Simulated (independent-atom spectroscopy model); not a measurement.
Electron backscattering and penetration of Zr₄NiP

Material: Zr₄NiP, density 6.708 g/cm³ (from a DFT-relaxed cell). Monte Carlo simulation with 6000 electron tracks, free-atom Dirac elastic cross sections and the Joy-Luo stopping power; no straggling, secondaries or channelling.

Beam tilt 30° from the normal.

```csv
beam (keV),backscatter coefficient,mean exit energy / beam energy,depth holding 99 % of tracks (nm),median deposition depth (nm),radius holding 90 % of exits (nm)
5,0.38,0.71,150,42,81
20,0.39,0.72,1300,390,810
25,0.37,0.73,1900,580,1100
```

Run: 2.1 s of CPU time on 1 thread of Intel(R) Xeon(R) Processor @ 2.60GHz (shared host), peak memory 0.87 GiB.
